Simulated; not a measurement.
The relaxed structure here is a generated cell of WC: the first start was made by a random draw of sites in a space group, and the end was not matched to a known phase here, so it may be hypothetical. Known forms of WC include space group No. 187.

One stationary structure of WC. Space group Pmmm (No. 47). These are r2SCAN (plane waves to 500 eV, PAW, scalar-relativistic) values and carry that method's errors.

```cif
data_C3W3
_chemical_formula_sum 'C3 W3'
_space_group_name_H-M_alt 'Pmmm'
_space_group_IT_number 47
_space_group_name_Hall '-P 2 2'
_cell_length_a 2.99246
_cell_length_b 3.00101
_cell_length_c 7.33214
_cell_angle_alpha 90.000
_cell_angle_beta 90.000
_cell_angle_gamma 90.000
loop_
_atom_site_label
_atom_site_type_symbol
_atom_site_symmetry_multiplicity
_atom_site_Wyckoff_symbol
_atom_site_fract_x
_atom_site_fract_y
_atom_site_fract_z
_atom_site_occupancy
C1 C 1 g 0.00000 0.50000 0.50000 1
C2 C 1 c 0.00000 0.00000 0.50000 1
C3 C 1 b 0.50000 0.00000 0.00000 1
W1 W 2 s 0.50000 0.00000 0.27689 1
W2 W 1 e 0.00000 0.50000 0.00000 1
```

| Quantity | Value |
|---|---|
| Volume per atom | 10.97 Å³ |
| Density | 14.82 g/cm³ |
| Band gap | zero (metallic) |
| Density of states at the Fermi level | about 0.51 states/eV/atom (0.05 eV Fermi–Dirac broadening, 15×15×7 k-mesh) |
| Shortest distances | C–C 1.50 Å; C–W 2.03 Å; W–W 2.93 Å |
| k-mesh | 15×15×7 |

Band energies at high-symmetry points (eV from the Fermi level; labels of this space group; no spin-orbit coupling), from −5 eV up to 2.2 eV:

```
point                                                            energies
-----  ------------------------------------------------------------------
Γ          -4.41 -3.77 -2.92 -2.47 -1.75 -1.61 -1.51 -1.44 0.09 1.51 2.11
X                 -4.11 -3.80 -3.50 -2.47 -1.54 -0.93 0.40 0.89 1.12 1.68
S                                  -4.93 -4.90 -4.35 -3.77 1.18 1.20 2.06
Y           -4.22 -3.65 -3.09 -2.68 -2.42 -1.44 -1.30 0.44 0.93 1.71 1.87
Z      -4.64 -4.09 -3.02 -2.99 -2.23 -1.44 -0.90 0.10 0.13 0.57 1.97 2.18
U                 -4.37 -3.91 -3.38 -3.15 -1.14 -0.37 0.07 0.09 2.00 2.12
R                           -4.67 -4.42 -4.21 -3.40 -2.91 -0.70 0.66 2.14
T          -4.63 -4.06 -2.93 -2.90 -2.68 -0.21 -0.10 -0.08 1.58 1.86 1.93
```

The run was not spin-polarised, so magnetic order was not tested.

The run could not lower the symmetry of its start; a shaken copy of this end point relaxes with r2SCAN to Pm (No. 6), 0.58 eV/atom lower.
